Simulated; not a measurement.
Sn (body-centred tetragonal, I4/mmm) at seven volumes, the unnamed program at the r²SCAN level (PAW), shape and atoms relaxed at each. One row is withheld.

```csv
V (Å³/atom),P (GPa)
24.878,6.01
25.698,3.64
26.518,1.66
27.338,-0.01
28.158,-1.43
28.978,?
29.799,-3.61
```

Fit the shown pressures and predict the withheld one.

P = (3/2)B₀(x^(7/2) − x^(5/2))[1 + (3/4)(B′ − 4)(x − 1)] with x = (V₀/V)^(2/3). Least squares on the six rows gives V₀ = 27.330 Å³/atom, B₀ = 51.2 GPa, B′ = 4.72. At V = 28.978, x = 0.9617 and P = -2.61 GPa. The run itself gave -2.59 GPa.

The cell is a hypothetical one with c much longer than a, unlike tin's known high-pressure body-centred tetragonal phase, where c is shorter than a. The pressures are static, without thermal motion. The r²SCAN relaxation kept the symmetry of its start. At this level the phase is mechanically unstable. Spin–orbit coupling is left out wherever it is not named.

Potentials: the later of the program's two PAW sets.
